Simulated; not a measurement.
# Rb2WAu6, settings compared

The command:

```bash
dft run input.yaml --threads 1 --pin off --max-ram 2560MiB --backend cpu --events-out ev --progress --plain --runs-dir out
```

input.yaml:

```yaml
crystal:
  lattice:
    - [0.0, 4.732199, 4.732199]
    - [4.732199, 0.0, 4.732199]
    - [4.732199, 4.732199, 0.0]
  atoms:
    - { symbol: Rb, position: [0.25, 0.25, 0.25] }
    - { symbol: Rb, position: [0.75, 0.75, 0.75] }
    - { symbol: Au, position: [0.75979, 0.24021, 0.24021] }
    - { symbol: Au, position: [0.24021, 0.75979, 0.24021] }
    - { symbol: Au, position: [0.24021, 0.75979, 0.75979] }
    - { symbol: Au, position: [0.75979, 0.24021, 0.75979] }
    - { symbol: Au, position: [0.24021, 0.24021, 0.75979] }
    - { symbol: Au, position: [0.75979, 0.75979, 0.24021] }
    - { symbol: W, position: [0.0, 0.0, 0.0] }
  symmetry: { tolerance: 0.0003 }
kpoints:
  mp_grid: { grid: [4, 4, 4], shift: [0, 0, 0] }
magnetization:
  spin_polarized: false
scf:
  occupations: { method: gaussian, width: 0.0115 }
hamiltonian:
  pseudopotentials: { kind: paw }
  xc: pbe
basis:
  ecutwfc: 420
output:
  forces: true
  stress: true
  eigenvalues: true
```

Origin of the cell: a known structure type with other elements, at an estimated volume, so it need not be a known compound.

Output of this run (shortened):

```
Pseudopotentials: kind: paw
Pseudopotential: Rb, paw, valence charge 9, recommended cutoff 420 eV (normal), Rb.paw
Pseudopotential: Au, paw, valence charge 19, recommended cutoff 420 eV (normal), Au.paw
Pseudopotential: W, paw, valence charge 14, recommended cutoff 420 eV (normal), W.paw
Functional definition: PBE
  exchange = pbe_x(kappa = kappa, mu = beta*pi^2/3)
  correlation = pbe_c(beta = beta)
Crystal: 9 atoms, lattice volume = 211.943 Å³
Basis set: ecut = 420 eV, 4111 PW (Γ), exchange–correlation on 90×90×90 points (8 copies of the dense FFT grid, shifted against one another)
Bands: 88, of which v1, the nominal top of the filled ones, is band 73 counted from 1 (72 counted from 0)
Symmetry: 48 space group operations
Space group: Fm-3m (ITA 225), of the structure as read, at distance tolerance 1.8e-3 Å
[… 7 lines left out …]
Initial density: superposition of atomic densities (neutral atoms: chi_scale 0, normalization atom), corrected by the library's trained network
Functional: x = pbe(κ = 0.804, μ = 0.219515), c = pbe(β = 0.066725)
SCF iter   1: F=—  HF=-95807.813683 eV  Δρ=9.42e-3  dr2=1.31e-1  defer=3
SCF iter   2: F=—  HF=-95807.791251 eV  Δρ=5.07e-3  dr2=3.58e-2  defer=62
SCF iter   3: F=—  HF=-95807.784439 eV  Δρ=6.83e-4  dr2=1.83e-3  defer=38
SCF iter   4: F=—  HF=-95807.784265 eV  Δρ=2.24e-4  dr2=2.47e-4  defer=38
SCF iter   5: F=—  HF=-95807.784230 eV  Δρ=7.21e-5  dr2=3.52e-5  defer=38
SCF iter   6: F=—  HF=-95807.783929 eV  Δρ=3.25e-5  dr2=4.39e-6  defer=38
SCF iter   7: F=—  HF=-95807.783929 eV  Δρ=7.07e-6  dr2=1.57e-7  defer=38
SCF iter   8: F=-95807.783929 eV  HF=-95807.783929 eV  Δρ=1.91e-6  dr2=1.06e-8
SCF 1 converged in 8 iterations: F = -95807.783929 eV  dr2 = 1.06e-8
SCF converged after 8 iterations
Free energy (F): -95807.783929 eV
Harris-Foulkes:  -95807.783929 eV  (|F-HF|=3.43e-9)
Internal energy: -95807.783927 eV  (E = F + TS)
E sigma→0 (E₀):  -95807.783928 eV
Entropy (-TS):   -0.000002 eV (-0.000 meV/atom)
Fermi energy:    13.322219 eV
--- Per-component energies (eV) ---
  E_band       = -2336.368199
  E_kinetic    = 4503.338400
  E_local      = -18105.903743  (includes V_loc(G=0)·N_el)
  E_nonlocal   = 784.189135
  E_hartree    = 7519.027464
  E_xc         = -1907.840956
  E_vxc        = -2178.718460  (∫ρ·V_xc dr)
  E_paw        = -72041.145288  (= ΣΔE_a)
  E_vpaw       = -2377.340000  (= ΣTr[D̂ρ^β])
  E_aug_tail   = 0.008531  (compensation charges beyond the density's cutoff)
  E_ewald      = -16559.457468
  E_smearing   = -0.000002  (= −TS)
  Σ components = -95807.783929   (vs F -95807.783929, Δ=0.00e0)
--- Forces (eV/Å), atoms counted from 1 ---
  atom   1  Rb    -0.000000     0.000000     0.000000
  atom   2  Rb    -0.000000     0.000000    -0.000000
  atom   3  Au     6.469137     0.000000     0.000000
  atom   4  Au    -0.000000     6.469137     0.000000
  atom   5  Au    -6.469137    -0.000000     0.000000
  atom   6  Au     0.000000    -6.469137     0.000000
  atom   7  Au    -0.000000     0.000000     6.469137
  atom   8  Au    -0.000000     0.000000    -6.469137
  atom   9  W      0.000000     0.000000     0.000000
  max |Σ_I F_I| component: 8.88e-16 eV/Å
--- Stress (GPa, compression-positive) ---
       23.538322       0.000000      -0.000000
        0.000000      23.538322       0.000000
       -0.000000      -0.000000      23.538322
  P = ⅓ Tr σ = 23.5383 GPa (235.383 kbar)
```

The same input was run again with these changes:

1. `hamiltonian.xc` pbe → rpbe; `kpoints.mp_grid.grid` [4, 4, 4] → [5, 5, 5]; `scf.convergence.dr2_threshold` default → 0.0001
2. `basis.ecutwfc` 420 → "22.0 Ry"
3. `magnetization` { spin_polarized: false } → default; `crystal.atoms[0].spin` default → 2.0; `scf.max_iter` default → 80; typed moments: Rb1 2

| run | end | SCF iterations | P (GPa) | max force component (eV/Å) | moment (μB) | ΔE(σ→0) (meV/atom) |
| --- | --- | --- | --- | --- | --- | --- |
| base | converged | 8 | 23.54 | 6.469 | – | 0 |
| 1 | converged | 6 | 26.44 | 6.630 | – | – |
| 2 | converged | 8 | 23.62 | 6.477 | – | 83.84 |
| 3 | input refused | 0 | – | – | – | – |

Energies are compared only where functional, datasets, charge and starting cell are the same.

Not properties of the system: run 1 (too coarse or loose: `scf.convergence.dr2_threshold` = 0.0001), run 2 (too coarse or loose: `basis.ecutwfc` = "22.0 Ry").

Caveats of the base run: no moments, though an odd count or open d shells may carry them; no spin-orbit coupling, though heavy elements are present; the given cell is far from equilibrium, with atoms too close or a volume far off.

Run 1: forces of this functional can be a tenth off on datasets made under PBE; the SCF threshold is loose for forces.
Run 2: the cutoff lies below the datasets' advice.

The base run took 7.4 s on 1 thread of Arm Neoverse V2 (shared host), peak memory 0.52 GiB, from the program's own first density.
